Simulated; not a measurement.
CdS (wurtzite, space group No. 186) under volume change, DFT-r²SCAN with PAW potentials, shape and atoms relaxed at each volume.

| V (Å³/atom) | E − E(relaxed) (meV/atom) | P (GPa) | gap on the k-mesh (eV) |
|---|---|---|---|
| 23.128 | … | … | … |
| 23.891 | 19.2 | 4.28 | 1.78 |
| 24.653 | 4.5 | 1.96 | 1.70 |
| 25.416 | 0.0 | 0.00 | 1.63 |
| 26.178 | 4.1 | -1.67 | 1.55 |
| 26.941 | … | … | … |
| 27.703 | 33.1 | -4.29 | 1.41 |

Task: Complete the blanks.

Result: 
- 26.941, E − E(relaxed) (meV/atom): 15.5
- 26.941, P (GPa): -3.09
- 26.941, gap on the k-mesh (eV): 1.48
- 23.128, E − E(relaxed) (meV/atom): 46.0
- 23.128, P (GPa): 7.02
- 23.128, gap on the k-mesh (eV): 1.85

Task: What does a third-order Birch–Murnaghan fit give for V₀, B₀ and B′?

Result: V₀ = 25.41 Å³/atom, B₀ = 60.3 GPa, B′ = 4.5.

Task: How does the gap respond to pressure near equilibrium?

Result: dE_g/d ln V ≈ -2.5 eV, so dE_g/dP = −(dE_g/d ln V)/B₀ ≈ 41 meV/GPa (for the gap sampled on this mesh).

Space group P6_3mc (wurtzite). Symmetry was held in the r²SCAN relaxation. Scalar-relativistic: spin–orbit coupling is off unless named, which matters more the heavier the elements.

Potentials: the earlier of the program's two PAW sets. The files were generated under PBE; for other functionals the program regenerates the frozen cores, and for LDA and PBEsol the local potential too.
